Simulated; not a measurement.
Cs3Bi:
Space group Fm-3m (No. 225); a = b = c = 9.368 Å, α = β = γ = 90.00°

```csv
atom,site,symmetry,x,y,z
Cs,8c,-43m,0.2500,0.2500,0.2500
Cs,4b,m-3m,0.5000,0.5000,0.5000
Bi,4a,m-3m,0.0000,0.0000,0.0000
```
(The calculation used a cell of 4 atoms; values per cell refer to that cell.)

Relaxed with r²SCAN.

Q: Decompose the optical modes at the zone centre into irreducible representations, and say which are infrared and Raman allowed.

A: Point group m-3m: Γ_opt = 2T1u + T2g. Infrared: T1u. Raman: T2g.

Q: Assign frequencies (DFPT, r²SCAN in a plane-wave PAW code; without the LO–TO term).

A: T1u 34, T2g 56, T1u 62 cm⁻¹.

The workflow started from a Materials Project entry (that database holds measured and hypothetical structures alike); the Crystallography Open Database copy checked does not list it. With Cs and Bi taken as one species the cell has the higher symmetry Im-3m, so it may be an ordered model of a mixed-site phase. Its standing as an ambient phase is unchecked. The cell was relaxed with r²SCAN under the symmetry of its start; of distortions, only those at the zone centre were tested. Scalar-relativistic: spin–orbit coupling is off unless named, which matters more the heavier the elements.

Potentials: the later of the program's two PAW sets.
